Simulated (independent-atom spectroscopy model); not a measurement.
# X-ray reflectivity of GaAs / SrTiO₃

Calculated: specular X-ray reflectivity by Parratt recursion with Névot-Croce roughness and Henke factors; no beam divergence or background; θ is the grazing angle of incidence, not 2θ. Photon energy 8047.8 eV; layers from the top.

| layer | density (g/cm³) | thickness (nm) | roughness of its top (nm) |
| --- | --- | --- | --- |
| GaAs | 4.79 | 5.78 | 0.73 |
| SrTiO₃ | 5.12 | substrate | 0.33 |

(θ (°), log₁₀ R): (0.100, -0.01), (0.150, -0.02), (0.200, -0.03), (0.250, -0.04), (0.300, -0.12), (0.350, -1.00), (0.400, -1.57), (0.450, -1.97), (0.500, -2.25), (0.550, -2.43), (0.600, -2.56), (0.650, -2.66), (0.700, -2.77), (0.750, -2.88), (0.800, -3.01), (0.850, -3.15), (0.900, -3.31), (0.950, -3.50), (1.000, -3.70), (1.050, -3.92), (1.100, -4.16), (1.150, -4.38), (1.200, -4.56), (1.250, -4.66), (1.300, -4.69), (1.350, -4.70), (1.400, -4.71), (1.450, -4.74), (1.500, -4.80), (1.550, -4.89), (1.600, -5.00), (1.650, -5.15), (1.700, -5.34), (1.750, -5.57), (1.800, -5.87), (1.850, -6.26), (1.900, -6.82), (1.950, -7.45), (2.000, -7.10), (2.050, -6.72)

The reflectivity stays below one half from 0.35° on. Away from its ends the grid shows 1 minimum deeper than 0.02 in log₁₀ R, and log₁₀ R is -6.7 at 2.05°.
